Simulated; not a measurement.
NbN3:
```
CELL_PARAMETERS angstrom
      4.10998     0.00000     0.00000
      0.00000     4.10998     0.00000
      0.00000     0.00000     4.10998
ATOMIC_POSITIONS crystal
  Nb 0.00000 0.00000 0.00000
  N  0.00000 0.50000 0.00000
  N  0.50000 0.00000 0.00000
  N  0.00000 0.00000 0.50000
```
The run is spin-polarised; directions of the spins, atom by atom: ↓ ↑ ↑ ↑.

Relaxed with PBE. Special points in fractions of this cell's reciprocal vectors: Γ (0.000, 0.000, 0.000); X (0.000, 0.500, 0.000); M (0.500, 0.500, 0.000); R (0.500, 0.500, 0.500).

Problem. List the band energies nearest the Fermi level at these points for the unnamed program at the PBE level (PAW).

Solution. In eV from the Fermi level; about four levels below and three above (degenerate sets whole), none deeper than 8.9 eV; points with the same levels are listed once.

```csv
k,below,above
Γ ↑,-2.07 -2.07 -2.07 -0.70 -0.70 -0.70,0.05 0.05 0.05
X ↑,-1.57 -1.57 -0.98 -0.10 -0.10,2.18 4.63 4.63
M ↑,-2.25 -2.25 -1.33 -1.33 -0.69,0.38 4.66 4.66
R ↑,-3.96 -3.96 -3.96 -3.90,0.39 0.39 0.39
Γ ↓,-0.87 -0.87 -0.87,1.12 1.12 1.12
X ↓,-1.24 -1.24 -0.40 -0.40 -0.24,0.76 1.31 1.31
M ↓,-3.57 -3.04 -1.18 -1.18,0.15 0.32 0.32
R ↓,-3.28 -2.93 -2.93 -2.93,2.39 2.39 2.39
```

Space group Pm-3m (ReO3 type). The compound is hypothetical: Nb and N were put on the sites of a known structure type, and neither database checked (COD, Materials Project) lists it. The PBE relaxation kept the cubic symmetry of its start, which this spin order does not lower; whether a distortion lowers the energy is not shown. Spin order of the final state: ferrimagnetic, chosen from 4 collinear starts compared on coarse meshes (ties went to the first, and starts can fall back to one state), not a proven ground state. Its formation energy is positive at this level, so it is unstable against decomposition into the elements. No Hubbard U is applied. Spin–orbit coupling is left out wherever it is not named.

Potentials: the earlier of the program's two PAW sets.
